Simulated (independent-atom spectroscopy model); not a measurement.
**Ca₄CrN₄: calculated X-ray and electron spectroscopy data**

Density 3.229 g/cm³ (from a DFT-relaxed cell); formula mass 268 g/mol; mass fractions Ca 59.7 %, Cr 19.4 %, N 20.9 %.

**Photoelectron survey.** Simulated without chemical shifts from Dirac-Slater cross sections, dipole angular factors and TPP-2M paths; analyser transmission is flat. The TPP-2M gap parameter is set to 0, which shortens the paths if the solid is an insulator. At this photon energy non-dipole terms are ignored and TPP-2M is extrapolated. Listed are full shells bound by more than 14 eV, with kinetic energy above 150 eV and area above 1 % of the strongest (a doublet is listed only if both partners pass the cuts on binding and kinetic energy, and then whole if its stronger partner passes 1 %); Auger lines and the 2s levels of N, O and F are left out, and shallow levels are bands in real solids.

Conditions: photon energy 9251.7 eV, 54.7° between source and analyser.

```tsv
binding energy (eV)	assignment	relative intensity
44.3	Ca 3s	1.5
346.2	Ca 2p3/2	2.4
349.7	Ca 2p1/2	1.3
401.6	N 1s	2.2
438.4	Ca 2s	10.9
574.1	Cr 2p3/2	1.7
583.8	Cr 2p1/2	0.92
696.0	Cr 2s	5.1
4038.5	Ca 1s	100.0
5989.0	Cr 1s	32.0
```

**Core-loss edges.** Calculated core-loss signals from Born partial cross sections, each subshell integrated from its own tabulated edge; fine structure, white lines and giant resonances are missing. Listed are K, p, d and f edges from 35 to 3200 eV; where a pair is split by more than 0.35 of the window only the lower edge is given, and overlap of windows is ignored.

Conditions: 300 keV beam, collection semi-angle 10 mrad, window 50 eV.

| edge (eV) | assignment | relative intensity | cross section (b) |
| --- | --- | --- | --- |
| 42 | Cr M2,3 | 100.0 | 39100 |
| 346 | Ca L2,3 | 64.0 | 6260 |
| 402 | N K | 14.1 | 1380 |
| 574 | Cr L2,3 | 5.6 | 2200 |
